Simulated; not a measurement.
Problem. Co (fcc (Cu type), space group No. 225) is relaxed with the unnamed program at the PBEsol level (PAW). What lattice parameters of the conventional cell result?

Solution. a = 3.468 Å.

Space group Fm-3m (fcc (Cu type)). This is a known high-temperature phase of the composition, computed here at zero pressure and temperature. The PBEsol relaxation kept the symmetry of its start; whether a distortion lowers the energy is not shown. Magnetic state: ferromagnetic, chosen from 3 collinear starts compared on coarse meshes (ties went to the first, and starts can fall back to one state), not a proven ground state.

Potentials: the later of the program's two PAW sets.
